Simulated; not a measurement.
A comparison from first-principles data. The energy that a pulse needs to warm a small volume, and the thermal time constant, scale with heat capacity per volume.

AlN serves as the reference. A cube of 10 nm edge is warmed by 50 K from 300 K, with the heat capacity held at its 300 K value. All rows have a gap.

Methods, by column: C_V, highest phonon, zero-point energy, vibrational entropy: PBE, harmonic phonons over the whole zone; volume per atom: PBE, relaxed cell.

Runs started from generated or typed cells of the structure named: CdSe; AlN. Spin–orbit coupling is left out unless named.

```csv
crystal,C_V at 300 K (J/(K·mol of atoms)),V (Å³/atom),highest phonon (cm⁻¹),zero-point energy (meV/atom),vibrational entropy at 300 K (J/(K·mol of atoms))
K2S (anti-fluorite),24.2,34.63,223,22,40.6
CdSe (wurtzite),24.2,29.75,190,21,44.5
4H-ZnS,22.7,20.17,327,38,30.4
"AlN (wurtzite), reference",15.5,10.65,882,95,10.7
```

Model: share of the Dulong–Petit value = C_V/24.94; C per volume = C_V/(0.6022 V); energy = C per volume × edge³ × ΔT, with 1 nm³ = 10⁻²¹ cm³.

Problem. Compute share of 3R, heat capacity per volume and energy for CdSe, showing the steps.

Solution. 
share of 3R: 100 × 24.2/24.94 = 97 %; heat capacity per volume: 24.2/(0.6022 × 29.75) = 1.351 J/(K·cm³); energy: 1.351 × 10³ × 50 × 10⁻⁶ = 0.068 fJ.

Problem. Put the candidates in order of heat capacity per volume, lowest first.

Solution. The same steps for every row:

| crystal | share of 3R (%) | C per volume (J/(K·cm³)) | energy (fJ) |
|---|---|---|---|
| K2S (anti-fluorite) | 97 | 1.160 | 0.058 |
| CdSe (wurtzite) | 97 | 1.351 | 0.068 |
| 4H-ZnS | 91 | 1.869 | 0.093 |
| AlN (wurtzite), reference | 62 | 2.417 | 0.12 |

Ranking by heat capacity per volume, lowest first: K2S (1.160 ± 0.062), CdSe (1.351 ± 0.073), 4H-ZnS (1.869 ± 0.10), AlN (2.417 ± 0.13). The ± follows from allowances picked for this note (C_V 2 %, volume per atom 4 %, 3 % for the model), carried to first order and added in quadrature; ≈ joins neighbours closer than their two ± added in quadrature. On this figure 3 of 3 candidates do clearly better than the reference.

Constant-volume harmonic values; C_P is higher, by little in stiff crystals and by several percent in soft ones. Where several phases of a formula are at hand, those over 0.1 eV/atom above the lowest were not drawn (by r²SCAN where it compared them, else by the largest value; a layered or molecular lowest phase counts only with a dispersion term); other phases could lie lower still. Rows were sampled with a lean to familiar crystals, related or not, whatever their agreement with measurement; tables with many equal figures were not kept. Limits of the draw: crystals with a gap; no unfamiliar magnets, and cubic perovskites only if shown or known to be stable. As a rule kept out of such tables: 4f compounds, open-shell compounds run without a Hubbard term, cells found unstable in the tests at hand, cells close to a higher symmetry, and runs set to a pressure or over 12 % in volume from the crystal's fullest run.
